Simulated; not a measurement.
Regular-solution view of (Al,Ga) in the structure of Al

All numbers below come from an electronic-structure code, DFT PBEsol+D3(BJ), scalar-relativistic, plane waves, PAW. Run with 420 eV cutoff, 8×12×12 k-mesh, Gaussian smearing of 0.10 eV, no spin polarisation.

The relaxed crystal:

```yaml
crystal:
  lattice:
    - [0.00000, 0.00000, 4.64197]
    - [4.18737, -2.41758, 0.00000]
    - [0.00000, 4.83515, 0.00000]
  atoms:
    - { symbol: Al, position: [0.75000, 0.33333, 0.33333] }
    - { symbol: Al, position: [0.75000, 0.00000, 0.66667] }
    - { symbol: Al, position: [0.75000, 0.66667, 0.00000] }
    - { symbol: Al, position: [0.25000, 0.00000, 0.33333] }
    - { symbol: Al, position: [0.25000, 0.66667, 0.66667] }
    - { symbol: Al, position: [0.25000, 0.33333, 0.00000] }
```

Ga takes some of the 6 Al sites (atoms counted from 1 above); cell and atoms relax within the symmetry of each ordered start. Mixing energies are taken at zero smearing, per mixed site, over the two end members in this structure (P6_3/mmc (194); 15.66 and 16.99 Å³/atom), which needn't be the usual structure of either. 

The lowest cell of each fraction:

```
x(Ga) sites with Ga  ΔH (meV/site)
0.333            3 6           12.1
0.500          1 2 3            4.8
0.667        1 3 4 6           11.6
0.833      1 2 3 4 6            7.8
```

**Question.** Read these as a regular solution, ΔH = Ω x(1 − x). What Ω does each fraction give, and does one Ω describe them?

**Answer.**
| x(Ga) | x(1 − x) | Ω (meV) | ideal entropy (k_B/site) |
| --- | --- | --- | --- |
| 0.333 | 0.2222 | 55 | 0.637 |
| 0.500 | 0.2500 | 19 | 0.693 |
| 0.667 | 0.2222 | 52 | 0.637 |
| 0.833 | 0.1389 | 56 | 0.451 |

A least-squares fit gives Ω = 42 meV. The values spread by 37 meV, so the parabola is a rough summary: ordered cells differ in their arrangement as well as their fraction, and the curve can be lopsided.

**Question.** What does that say about mixing at finite temperature?

**Answer.** Ω > 0 means a miscibility gap at low temperature. With ideal entropy the free energy Ωx(1 − x) + k_BT[x ln x + (1 − x) ln(1 − x)] loses its double well at T_c = Ω/2k_B = 240 K. At 1000 K the spinodal, x(1 − x) = k_BT/2Ω, has no solution, so the solution is stable at all fractions. The end members differ by 2.7 % in mean lattice spacing, so size alone isn't the obvious source of Ω. The estimate takes small ordered cells for a random alloy and leaves out vibrations, short-range order, melting and other structures, so it gives a scale, not a phase diagram.

Cost: 7 runs of about 24 core-minutes in all, on Arm Neoverse V2 (shared hosts).